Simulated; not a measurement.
Coordination and ³³S quadrupole coupling in Mg2MnIn3S8

Cell: a Materials Project structure (computed, not necessarily an observed phase), taken as it stands.

Space group R-3m:H (No. 166); a = 7.6448, c = 18.4332 Å, γ = 120.00°.

| site | Wyckoff | site symmetry | x | y | z |
| --- | --- | --- | --- | --- | --- |
| Mg | 6c | 3m | 0.0000 | 0.0000 | 0.8762 |
| Mn | 3b | -3m | 0.0000 | 0.0000 | 0.5000 |
| In | 9e | .2/m | 0.6667 | 0.8333 | 0.3333 |
| S7 | 18h | .m | 0.6961 | 0.8480 | 0.5805 |
| S9 | 6c | 3m | 0.0000 | 0.0000 | 0.2574 |

One atom of each set is listed; the run and its k-mesh use a cell of 14 atoms with edges of 7.57, 7.57, 7.57 Å.

The numbers come from a DFT calculation (PBE+U (U = 3.9 eV on Mn d), plane waves and PAW, scalar-relativistic, collinear spin, 420 eV cutoff, Γ-centred 6×6×6 k-points, Fermi–Dirac smearing 0.05 eV). Start moments as typed (μB): 4 on each Mn, none on the rest.

Q(³³S) = -69.40 mb.

**Question.** Order the S environments from the weakest to the strongest quadrupole coupling.
A. S7: 1 Mg at 2.50 Å, 1 Mn at 2.50 Å, 2 In at 2.65 Å
B. S9: 1 Mg at 2.46 Å, 3 In at 2.61 Å

**Answer.** B (1.39 MHz, η = 0.00), A (3.58 MHz, η = 0.26).

An axis of threefold or higher order runs through S9, so V_zz lies along it and η is zero.

The largest force is 0.5 eV/Å, so the atoms aren't at the calculated equilibrium and relaxing them would move these values. With no gap above 0.1 eV, as in a metal, the gradients can converge slowly in k. Without spin–orbit coupling (the program notes it for In) the gradients can shift by some per cent, and by up to a factor of two, as the program warns. Semilocal functionals make gaps too small and can close them, so the real compound need not be a metal. All moments are parallel here, as the start or the cell imposes; many such compounds order antiparallel, where fields and spin densities carried over to other atoms largely cancel. The magnetic order is the one that the run reached from its start moments, not necessarily the measured one.

Run time: the run behind this (14 atoms in its input) took 4.1 min of wall time on one thread of Arm Neoverse V2, with a peak memory of 1.7 GiB. Launch command: `dft run input.yaml --threads 1 --pin off --max-ram 3072MiB --backend cpu --events-out ev --progress --plain --runs-dir out`. The host was shared, and the program was a development build.
